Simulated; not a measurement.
ZrC in space group Pm-3m (No. 221; Zr on 3c, C on 3d) at seven volumes, the unnamed program at the PBEsol level (PAW), scaled uniformly. One row is withheld.

| V (Å³/atom) | P (GPa) |
|---|---|
| 14.515 | 16.80 |
| 14.994 | 10.40 |
| 15.473 | 4.85 |
| 15.951 | 0.00 |
| 16.430 | ? |
| 16.908 | -7.92 |
| 17.387 | -11.11 |

Fit the shown pressures and predict the withheld one.

Third-order Birch–Murnaghan: P = (3/2)B₀(x^(7/2) − x^(5/2))[1 + (3/4)(B′ − 4)(x − 1)] with x = (V₀/V)^(2/3). Least squares on the six rows gives V₀ = 15.951 Å³/atom, B₀ = 150.6 GPa, B′ = 3.57. At V = 16.430, x = 0.9805 and P = -4.23 GPa. The run itself gave -4.24 GPa.

The start of the workflow was typed in or built on a structure type; neither database checked (COD, Materials Project) lists it. It is not the phase usual at ambient conditions (space group No. 225). Symmetry was held in the PBEsol relaxation. At this level the phase is dynamically unstable (imaginary phonons). The run is not spin-polarised. Its formation energy is positive at this level, so the cell may be metastable or incomplete.

Potentials: the earlier of the program's two PAW sets. The files were generated under PBE; for other functionals the program regenerates the frozen cores, and for LDA and PBEsol the local potential too.
